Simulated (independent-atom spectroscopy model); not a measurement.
# Lu₂FeCoO₆: calculated X-ray and electron spectroscopy data

Density 8.6 g/cm³ (from a DFT-relaxed cell); formula mass 561 g/mol; mass fractions Lu 62.4 %, Fe 10.0 %, Co 10.5 %, O 17.1 %.

**Photoelectron survey.** Simulated survey. Each area is atoms × Dirac-Hartree-Slater cross section × dipole angular factor (unpolarised light) × TPP-2M mean free path, with flat transmission and tabulated elemental binding energies, so there are no chemical shifts. The TPP-2M gap parameter is set to 0, which shortens the paths if the solid is an insulator. Listed are full shells bound by more than 14 eV, with kinetic energy above 150 eV and area above 1 % of the strongest (a doublet is listed only if both partners pass the cuts on binding and kinetic energy, and then whole if its stronger partner passes 1 %); Auger lines and the 2s levels of N, O and F are left out, and shallow levels are bands in real solids.

Conditions: photon energy 1486.7 eV, 54.7° between source and analyser.

```
binding energy (eV)  assignment  relative intensity
               26.7    Lu 5p3/2                 8.4
               33.6    Lu 5p1/2                 3.9
               52.7       Fe 3p                10.6
               57.3       Lu 5s                 4.1
               58.9    Co 3p3/2                 8.0
               59.9    Co 3p1/2                 4.2
               91.3       Fe 3s                 4.7
              101.0       Co 3s                 5.1
              196.3    Lu 4d5/2               100.0
              206.1    Lu 4d3/2                69.0
              359.2    Lu 4p3/2                51.2
              412.4    Lu 4p1/2                21.0
              506.8       Lu 4s                16.9
              532.0        O 1s                82.4
              706.8    Fe 2p3/2                42.6
              719.9    Fe 2p1/2                21.8
              778.1    Co 2p3/2                46.5
              793.2    Co 2p1/2                23.7
              844.6       Fe 2s                16.3
              925.1       Co 2s                15.9
```

**X-ray fluorescence.** Simulated primary fluorescence of a thick homogeneous sample (Sherman equation, xraylib cascade cross sections); no secondary enhancement or detector response. Only a fixed set of main lines is modelled (Kα, Kβ; from Sc Lℓ, Lη, Lα, Lβ1-4,6,15, Lγ1-3; from Gd Mα and Mβ, which are rough), and Siegbahn partners within 80 eV are merged at their weighted mean. Lines under 1 keV or 0.3 % are left out.

Conditions: 12 keV photons, incidence 90°, take-off 30° from the surface.

```
energy (keV)  assignment  relative intensity  depth (μm)
       1.582    Lu Mα1,2                 2.2        0.33
       1.633       Lu Mβ                0.41        0.21
       6.400    Fe Kα1,2                21.9         2.2
       6.753       Lu Lℓ                 4.2         2.4
       6.925    Co Kα1,2                31.3         2.5
       7.058    Fe Kβ1,3                 3.5         2.6
       7.649    Co Kβ1,3                 4.3         2.6
       7.650    Lu Lα1,2               100.0         2.6
       7.857       Lu Lη                 1.5         2.3
       8.607      Lu Lβ4                 8.4         2.7
       8.709      Lu Lβ1                65.3         2.8
       8.738      Lu Lβ6                 1.2         2.8
       8.847      Lu Lβ3                11.5         2.8
       9.048   Lu Lβ2,15                19.7         2.9
      10.144      Lu Lγ1                 9.9         2.3
      10.490    Lu Lγ2,3                 3.7         2.1
```

The depth is the 1/e sampling depth of each line in this geometry.
